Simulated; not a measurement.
# Calculated with an electronic-structure code: SrSi2W2, settings compared

Run with:

```bash
dft run input.yaml --threads 1 --pin off --max-ram 2560MiB --backend cpu --events-out ev --progress --plain --runs-dir out
```

The input file (plane waves):

```yaml
crystal:
  lattice:
    - [0.0, 5.232177, 3.333919]
    - [0.0, -5.232177, 3.333919]
    - [5.940822, 0.0, -3.333919]
  atoms:
    - { symbol: W, position: [0.3699, 0.3699, 0.7398] }
    - { symbol: W, position: [0.6301, 0.6301, 0.2602] }
    - { symbol: W, position: [0.3801, 0.8801, 0.7602] }
    - { symbol: W, position: [0.1199, 0.6199, 0.2398] }
    - { symbol: Sr, position: [0.0, 0.0, 0.0] }
    - { symbol: Sr, position: [0.75, 0.25, 0.5] }
    - { symbol: Si, position: [0.328, 0.672, 0.0] }
    - { symbol: Si, position: [0.672, 0.328, 0.0] }
    - { symbol: Si, position: [0.422, 0.578, 0.5] }
    - { symbol: Si, position: [0.078, 0.922, 0.5] }
  symmetry: { tolerance: 0.0003 }
kpoints:
  mp_grid: { grid: [4, 4, 4], shift: [0, 0, 0] }
magnetization:
  spin_polarized: false
scf:
  occupations: { method: gaussian, width: 0.1294 }
hamiltonian:
  pseudopotentials: { kind: paw }
  xc: r2scan
basis:
  ecutwfc: 500
output:
  forces: true
  stress: true
  eigenvalues: true
```

Origin of the cell: a known structure type with other elements, at an estimated volume, so it need not be a known compound.

Output of this run (shortened):

```
Pseudopotentials: kind: paw
Pseudopotential: W, paw, valence charge 14, recommended cutoff 500 eV (meta_gga), W.paw
Pseudopotential: Sr, paw, valence charge 10, recommended cutoff 500 eV (meta_gga), Sr.paw
Pseudopotential: Si, paw, valence charge 4, recommended cutoff 500 eV (meta_gga), Si.paw
Functional definition: r2SCAN
  exchange = r2scan_x(k0 = k0, k1 = k1, a1 = a1)
  correlation = r2scan_c
Crystal: 10 atoms, lattice volume = 207.259 Å³
Basis set: ecut = 500 eV, 5275 PW (Γ), exchange–correlation on 192×192×200 points (64 copies of the dense FFT grid, shifted against one another)
Bands: 56, of which v1, the nominal top of the filled ones, is band 46 counted from 1 (45 counted from 0)
Symmetry: 8 space group operations
[… 11 lines left out …]
Initial density: superposition of atomic densities (neutral atoms: chi_scale 0, normalization atom), corrected by the library's trained network
Functional: x = r2scan, c = r2scan; τ floored in thin density (d = 2e-4 eV/Å³)
SCF iter   1: F=—  HF=-51251.369033 eV  Δρ=8.74e-3  dr2=2.54e-1  dr2_τ=3.03e-1
SCF iter   2: F=—  HF=-51251.544239 eV  Δρ=4.57e-3  dr2=5.08e-2  dr2_τ=3.71e-3  defer=15
SCF iter   3: F=—  HF=-51251.546772 eV  Δρ=1.84e-3  dr2=1.09e-2  dr2_τ=4.91e-4  defer=15
SCF iter   4: F=—  HF=-51251.546428 eV  Δρ=4.28e-4  dr2=4.80e-4  dr2_τ=2.28e-5  defer=15
SCF iter   5: F=—  HF=-51251.546438 eV  Δρ=8.79e-5  dr2=2.28e-5  dr2_τ=1.08e-6  defer=15
SCF iter   6: F=—  HF=-51251.546267 eV  Δρ=2.42e-5  dr2=1.12e-6  dr2_τ=8.58e-8  defer=30
SCF iter   7: F=-51251.546268 eV  HF=-51251.546268 eV  Δρ=5.74e-6  dr2=7.07e-8  dr2_τ=1.12e-8
SCF 1 converged in 7 iterations: F = -51251.546268 eV  dr2 = 7.07e-8
SCF converged after 7 iterations
Free energy (F): -51251.546268 eV
Harris-Foulkes:  -51251.546268 eV  (|F-HF|=2.04e-8)
Internal energy: -51251.429547 eV  (E = F + TS)
E sigma→0 (E₀):  -51251.487907 eV
Entropy (-TS):   -0.116721 eV (-11.672 meV/atom)
Fermi energy:    11.705826 eV
--- Per-component energies (eV) ---
  E_band       = -962.479007
  E_kinetic    = 2481.692351
  E_local      = -6124.333202  (includes V_loc(G=0)·N_el)
  E_nonlocal   = 524.433477
  E_hartree    = 2154.069161
  E_xc         = -1534.703331
  E_vxc        = -1602.541720  (∫ρ·V_xc dr)
  E_paw        = -41886.967580  (= ΣΔE_a)
  E_vpaw       = -631.652176  (= ΣTr[D̂ρ^β])
  E_aug_tail   = -0.000189  (compensation charges beyond the density's cutoff)
  E_vtau       = 81.788674  (kinetic-family band-sum trace: ∫τ·v_τ [+ j·A + Jᵃ·Aᵃ] dr)
  E_ewald      = -6862.670634
  E_core_change = -2.949600  (= ΣΔE_core)
  E_smearing   = -0.116721  (= −TS)
  Σ components = -51251.546268   (vs F -51251.546268, Δ=0.00e0)
--- Forces (eV/Å), atoms counted from 1 ---
  atom   1  W      1.263402     0.000000     0.000000
[… 4 lines left out …]
  atom   6  Sr     0.000000     0.000000     0.000000
  atom   7  Si    -0.000000    -1.289124     0.000000
  atom   8  Si     0.000000     1.289124     0.000000
  atom   9  Si    -0.000000     1.289124     0.000000
  atom  10  Si     0.000000    -1.289124     0.000000
  max |Σ_I F_I| component: 2.22e-16 eV/Å
--- Stress (GPa, compression-positive) ---
       12.674324       0.000000       0.000000
        0.000000      10.421572       0.000000
        0.000000       0.000000      12.726042
  P = ⅓ Tr σ = 11.9406 GPa (119.406 kbar)
```

The same input was run again with these changes:

1. `hamiltonian.pseudopotentials` { kind: paw } → { kind: paw, source: jth }; `scf.occupations.width` 0.1294 → default; `scf.occupations.method` gaussian → tetrahedron
2. `basis.xc_grid` default → 2
3. `basis.ecutwfc` 500 → "18.4 Ry"
4. `crystal.atoms[0].symbol` W → Xx; `scf.max_iter` default → 80

| run | end | SCF iterations | P (GPa) | max force component (eV/Å) | moment (μB) | ΔE(σ→0) (meV/atom) |
| --- | --- | --- | --- | --- | --- | --- |
| base | converged | 7 | 11.94 | 1.289 | – | 0 |
| 1 | converged | 11 | 11.88 | 1.284 | – | – |
| 2 | converged | 7 | 11.94 | 1.289 | – | 0.00 |
| 3 | converged | 8 | 11.88 | 1.299 | – | 250.84 |
| 4 | input refused | 0 | – | – | – | – |

Energies are compared only where functional, datasets, charge and starting cell are the same.

Not properties of the system: run 3 (too coarse or loose: `basis.ecutwfc` = "18.4 Ry").

Caveats of the base run: no moments, though an odd count or open d shells may carry them; no spin-orbit coupling, though heavy elements are present; the k mesh is coarse if the cell is a metal.

Run 1: forces and stress under tetrahedra may miss the slope of the energy; the cutoff lies below the datasets' advice.
Run 3: the cutoff lies below the datasets' advice.

The base run ran for 15 s of wall time on 1 CPU thread(s) of a shared host, from the program's own first density.
